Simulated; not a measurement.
A run. Input:

Input:
```yaml
crystal:
  lattice:
    - [3.170159137, 0.0, 0.0]
    - [-1.5850795685, 2.7454383467, 0.0]
    - [0.0, 0.0, 6.8908281819]
  atoms:
    - { symbol: W, position: [0.0, 0.0, 0.0] }
    - { symbol: S, position: [0.3333333333, 0.6666666667, 0.7733966145] }
    - { symbol: S, position: [0.3333333333, 0.6666666667, 0.2266033855] }
kpoints:
  mp_grid: { grid: [10, 10, 4] }
  band_path:
    path:
      - [[0.0, 0.0, 0.0], [0.5, 0.0, 0.0], [0.3333333333, 0.3333333333, 0.0], [0.0, 0.0, 0.0], [0.0, 0.0, 0.5], [0.5, 0.0, 0.5], [0.3333333333, 0.3333333333, 0.5], [0.0, 0.0, 0.5]]  # Γ-M-K-Γ-A-L-H-A
      - [[0.5, 0.0, 0.5], [0.5, 0.0, 0.0]]  # L-M
      - [[0.3333333333, 0.3333333333, 0.5], [0.3333333333, 0.3333333333, 0.0]]  # H-K
      - [VBM, CBM]
    npoints: 12
hamiltonian:
  xc: r2scan
  dispersion: d4
  pseudopotentials: { kind: paw }
scf:
  n_extra_bands: 8
  convergence: { dr2_threshold: 0.0000000001 }
  occupations: { method: fixed }
checkpoint: { write: static.run }
output:
  forces: true
  stress: true
  eigenvalues: true
  cutoff_correction: 700 eV
  dos:
    e_range: [-15.0, 12.0]
    de: 0.05
    nscf_kmesh: { grid: [15, 15, 6] }
    projected: { site_lists: { cell: [S, W] } }
```

Output (shortened):

```
Pseudopotential: W, paw, valence charge 14
Pseudopotential: S, paw, valence charge 6
Functional definition: r2SCAN
Crystal: 3 atoms, lattice volume = 59.974 Å³
Basis set: ecut = 500 eV, 1531 PW (Γ), exchange–correlation on 96×96×216 points (64 copies of the dense FFT grid, shifted against one another)
Bands: 21, of which v1, the nominal top of the filled ones, is band 13 counted from 1 (12 counted from 0)
Symmetry: 12 space group operations
Space group: P-6m2 (ITA 187), of the structure as read, at distance tolerance 3.9e-5 Å
k-points: 42 of 400 (time reversal used)
SCF iter   1: F=—  HF=-12211.972086 eV  |F-HF|=—  |Δ(HF+E_count)|=         —  Δρ=7.99e-3  dr2=3.96e-2  dr2_τ=8.74e-2  ethr=1.77e-3  ⟨swp⟩=5.0  Hψ=4080  notcnv=0  defer=236
preconditioner: auto → none
SCF iter   2: F=—  HF=-12212.057613 eV  |F-HF|=—  |Δ(HF+E_count)|=   8.55e-2  Δρ=8.08e-3  dr2=1.13e-1  dr2_τ=7.00e-3  ethr=1.52e-4  ⟨swp⟩=2.4  Hψ=1634  notcnv=0  defer=250
SCF iter   3: F=—  HF=-12212.040900 eV  |F-HF|=—  |Δ(HF+E_count)|=   1.67e-2  Δρ=3.25e-3  dr2=2.87e-3  dr2_τ=2.83e-4  ethr=1.52e-4  ⟨swp⟩=2.4  Hψ=1132  notcnv=0  defer=249
SCF iter   4: F=—  HF=-12212.043638 eV  |F-HF|=—  |Δ(HF+E_count)|=   2.74e-3  Δρ=8.71e-4  dr2=6.31e-4  dr2_τ=6.60e-5  ethr=1.11e-5  ⟨swp⟩=2.4  Hψ=1275  notcnv=0  defer=250
SCF iter   5: F=—  HF=-12212.043568 eV  |F-HF|=—  |Δ(HF+E_count)|=   6.98e-5  Δρ=2.23e-4  dr2=3.89e-5  dr2_τ=2.13e-6  ethr=2.43e-6  ⟨swp⟩=2.1  Hψ=1133  notcnv=0  defer=251
SCF iter   6: F=—  HF=-12212.043563 eV  |F-HF|=—  |Δ(HF+E_count)|=   4.68e-6  Δρ=4.17e-5  dr2=4.20e-7  dr2_τ=4.00e-8  ethr=1.50e-7  ⟨swp⟩=2.0  Hψ=1102  notcnv=0  defer=178
SCF iter   7: F=—  HF=-12212.043565 eV  |F-HF|=—  |Δ(HF+E_count)|=   1.84e-6  Δρ=8.54e-6  dr2=2.80e-8  dr2_τ=2.47e-9  ethr=1.61e-9  ⟨swp⟩=2.1  Hψ=1391  notcnv=0  defer=162
SCF iter   8: F=—  HF=-12212.043565 eV  |F-HF|=—  |Δ(HF+E_count)|=   1.91e-8  Δρ=8.12e-7  dr2=2.71e-10  dr2_τ=4.05e-11  ethr=1.08e-10  ⟨swp⟩=2.1  Hψ=1240  notcnv=0  defer=162
SCF iter   9: F=-12212.043565 eV  HF=-12212.043565 eV  |F-HF|=0.00e0  |Δ(HF+E_count)|=  1.09e-10  Δρ=2.63e-7  dr2=4.06e-11  dr2_τ=2.54e-12  ethr=1.00e-12  ⟨swp⟩=12.5  Hψ=5515  notcnv=0
SCF 1 converged in 9 iterations: F = -12212.043565 eV  dr2 = 4.06e-11
NSCF: frozen V_eff on 28 k-points
NSCF: frozen V_eff on 28 k-points
NSCF: frozen V_eff on 28 k-points
NSCF: frozen V_eff on 2 k-points
NSCF: frozen V_eff on 13 k-points
NSCF: frozen V_eff on 13 k-points
NSCF: frozen V_eff on 13 k-points
NSCF: frozen V_eff on 13 k-points
NSCF: frozen V_eff on 5 k-points
NSCF: frozen V_eff on 13 k-points
NSCF: frozen V_eff on 4 k-points
NSCF: frozen V_eff on 124 k-points
NSCF: frozen V_eff on 108 k-points
SCF converged after 9 iterations
Free energy (F): -12212.043565 eV
Harris-Foulkes:  -12212.043565 eV  (|F-HF|=0.00e0)
Internal energy: -12212.043565 eV  (E = F + TS)
E sigma→0 (E₀):  -12212.043565 eV
Estimated correction to a cutoff of 700 eV: -0.004902 eV
Fermi energy:    9.425980 eV
--- Per-component energies (eV) ---
  E_band       = -255.775961
  E_kinetic    = 666.881607
  E_local      = -2298.283092  (includes V_loc(G=0)·N_el)
  E_nonlocal   = 57.765187
  E_hartree    = 944.615705
  E_xc         = -433.362933
  E_vxc        = -450.130520  (∫ρ·V_xc dr)
  E_paw        = -9812.213623  (= ΣΔE_a)
  E_vpaw       = -143.602873  (= ΣTr[D̂ρ^β])
  E_aug_tail   = -0.000048  (compensation charges beyond the density's cutoff)
  E_vtau       = 22.362240  (kinetic-family band-sum trace: ∫τ·v_τ [+ j·A + Jᵃ·Aᵃ] dr)
  E_ewald      = -1336.214503
  E_disp       = -0.424383  (pairwise vdW)
  E_core_change = -0.807482  (= ΣΔE_core)
  E_smearing   =  0.000000  (= −TS)
  E_closure    =  0.000000  (closes the sum)
  Σ components = -12212.043565   (vs F -12212.043565, Δ=0.00e0)
  [band-id]    e_kinetic+e_local+e_nonlocal+2·e_hartree+e_vxc+e_vpaw+e_augmentation_tail+e_vtau = -255.776088   (vs E_band -255.775961, Δ=-1.27e-4)
--- Forces (eV/Å), atoms counted from 1 ---
  atom   1  W      0.00000000     0.00000000     0.00000000
  atom   2  S      0.00000000     0.00000000    -0.00365442
  atom   3  S      0.00000000     0.00000000     0.00365442
  max |Σ_I F_I| component: 4.63e-18 eV/Å
--- Stress (GPa, compression-positive) ---
        0.028578       0.000000       0.000000
        0.000000       0.028578       0.000000
        0.000000       0.000000      -0.166823
  P = ⅓ Tr σ = -0.0366 GPa (-0.366 kbar)
--- Band table (eV; the first three rows and the last of 42) ---
  k-point 0: bands = ["-66.8325", "-30.4779", "-30.3078", "-30.3078", "-6.5299", "-4.6971", "2.1698", "5.9845", "5.9845", "7.2890", "7.2890", "7.3818", "8.6491", "12.1670", "12.1670", "12.2657", "12.2657", "14.7751", "16.9458", "18.6008", "20.0102"]
  k-point 1: bands = ["-66.8325", "-30.4779", "-30.3078", "-30.3078", "-6.5036", "-4.7525", "2.3565", "5.9875", "5.9875", "6.7317", "7.2828", "7.2828", "9.1285", "12.1428", "12.1428", "12.2999", "12.2999", "14.9089", "17.1356", "18.4776", "20.0726"]
  k-point 2: bands = ["-66.8325", "-30.4779", "-30.3078", "-30.3078", "-6.4761", "-4.8087", "2.5680", "5.9904", "5.9904", "6.2359", "7.2766", "7.2766", "9.4260", "12.1259", "12.1259", "12.3268", "12.3268", "15.0370", "17.3913", "18.3761", "20.1380"]
  k-point 41: bands = ["-66.8105", "-30.6015", "-30.5227", "-30.3994", "-3.9622", "-3.8747", "3.0431", "3.2652", "4.5856", "5.1713", "5.4385", "6.3546", "8.8894", "11.2094", "12.4033", "13.4106", "14.7118", "16.6854", "17.3339", "17.8884", "20.3145"]
```

Cost: very roughly 60 core-seconds on shared cores.

The first step of the workflow began from a Materials Project structure, measured or hypothetical; the Crystallography Open Database copy checked does not list it. It is not the phase usual at ambient conditions (space group No. 194). The cell keeps a stress of up to 0.2 GPa. The cell was relaxed with r²SCAN+D4 under the symmetry of its start; whether a distortion lowers the energy is not shown. No spin polarisation was allowed. Spin–orbit coupling is left out wherever it is not named.

Potentials: the later of the program's two PAW sets.

The program is a plane-wave DFT code.
